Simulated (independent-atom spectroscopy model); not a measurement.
Electron backscattering and penetration of Ca₂AsI

Material: Ca₂AsI, density 3.764 g/cm³ (from a cell in the Crystallography Open Database). Simulated by single-scattering Monte Carlo in a thick homogeneous target (6000 tracks per energy, so values carry statistical noise): Dirac partial-wave elastic cross sections of free atoms and continuous slowing down by the Joy-Luo formula, without straggling or secondary electrons. Tracks are followed down to 3 % of the beam energy or 100 eV, whichever is larger.

Beam tilt 0° from the normal.

```tsv
beam (keV)	backscatter coefficient	mean exit energy / beam energy	depth holding 99 % of tracks (nm)	median deposition depth (nm)	radius holding 90 % of exits (nm)
3	0.33	0.70	130	38	62
5	0.34	0.70	270	81	140
50	0.35	0.71	11000	3300	6400
```

Run: 2.3 s of CPU time on 1 thread of Intel(R) Xeon(R) Processor @ 2.60GHz (shared host), peak memory 0.87 GiB.
